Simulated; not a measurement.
Relaxed Cu (space group P6_3/mmc):

```yaml
crystal:
  lattice:
    - [2.48269, 0.00000, 0.00000]
    - [-1.24135, 2.15008, 0.00000]
    - [0.00000, 0.00000, 8.15918]
  atoms:
    - { symbol: Cu, position: [0.00000, 0.00000, 0.00000] }
    - { symbol: Cu, position: [0.00000, 0.00000, 0.50000] }
    - { symbol: Cu, position: [0.33333, 0.66667, 0.25000] }
    - { symbol: Cu, position: [0.66667, 0.33333, 0.75000] }
```

The atoms are displaced by Q × the pattern below (from a DFPT mode at Γ, largest move 1; Q in Å), at fixed cell.

```json
[
 {"atom": "Cu1", "x": "0.000", "y": "0.000", "z": "1.000"},
 {"atom": "Cu2", "x": "0.000", "y": "0.000", "z": "1.000"},
 {"atom": "Cu3", "x": "0.000", "y": "0.000", "z": "-1.000"},
 {"atom": "Cu4", "x": "0.000", "y": "0.000", "z": "-1.000"}
]
```

Computed with LDA (plane waves to 420 eV, PAW, scalar-relativistic). k mesh 21×21×6 (Γ-centred), Fermi-Dirac smearing 0.05 eV. E stands for the smeared free energy. Compression counts positive. With partly filled bands, energies and forces of such displacements shift with the k mesh and the smearing. Cu is run without spin polarisation. Cu was relaxed with its symmetry unable to fall. This structure of Cu comes from the Materials Project and wasn't matched to a measured cell, so whether it has been observed is unchecked; the measured ambient cells at hand have space group No. 225. The zero of ΔE is the undisplaced structure.

| Q (Å) | P (GPa) | ΔE (meV/cell) | −dE/dQ from forces (eV/Å) |
|---|---|---|---|
| -0.180 | [?] | 1256 | 15.428 |
| -0.150 | 12.0 | 844 | 12.108 |
| -0.120 | 7.6 | 525 | 9.197 |
| -0.090 | [?] | 289 | 6.609 |
| -0.060 | 1.9 | 126 | 4.268 |
| -0.030 | 0.5 | 31 | 2.093 |
| 0.000 | 0.0 | 0 | 0.000 |
| 0.030 | 0.5 | 31 | -2.093 |
| 0.060 | 1.9 | 126 | -4.268 |
| 0.090 | [?] | 289 | -6.609 |
| 0.120 | 7.6 | 525 | -9.197 |
| 0.150 | 12.0 | 844 | -12.108 |
| 0.180 | [?] | 1256 | -15.428 |

Question: Some entries are withheld; supply them.

Answer: 
- -0.180, P (GPa): 17.6
- -0.090, P (GPa): 4.2
- 0.090, P (GPa): 4.2
- 0.180, P (GPa): 17.6

(For displaced atoms, the force is minus the slope of the energy, and its curvature is a force constant, which sets phonon frequencies.)
